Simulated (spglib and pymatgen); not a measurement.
**BN: a form to analyse**

Space group R3m, hexagonal axes (No. 160); a = b = 2.5022 Å, c = 10.1188 Å, α = β = 90.00°, γ = 120.00°

```csv
atom,site,symmetry,x,y,z
B,3a,3m,0.0000,0.0000,0.0003
N,3a,3m,0.0000,0.0000,0.6672
```

### Question
Compute the powder pattern for Cu Kα radiation (λ = 1.54184 Å).

### Answer
Simulated powder pattern, Cu Kα, λ = 1.54184 Å (kinematic, ideal powder, no thermal factors, no anomalous dispersion; the 30 strongest lines at most, above 1 %, up to 2θ = 90°):

| 2θ (°) | I/Imax (%) | hkl |
|---|---|---|
| 26.42 | 100 | (0003) |
| 42.67 | 17 | (1 0 -1 1) |
| 45.54 | 13 | (0 1 -1 2) |
| 54.40 | 7.3 | (0006) |
| 55.87 | 5.8 | (1 0 -1 4) |
| 62.83 | 3.6 | (0 1 -1 5) |
| 76.08 | 6.5 | (1 1 -2 0) |
| 79.74 | 1.6 | (1 0 -1 7) |
| 82.17 | 10 | (1 1 -2 3) |
| 86.58 | 1.5 | (0009) |
| 89.78 | 1.1 | (0 1 -1 8) |

Structure: Materials Project mp-13150, relaxed with DFT. By spglib and pymatgen, symprec 0.01 Å.
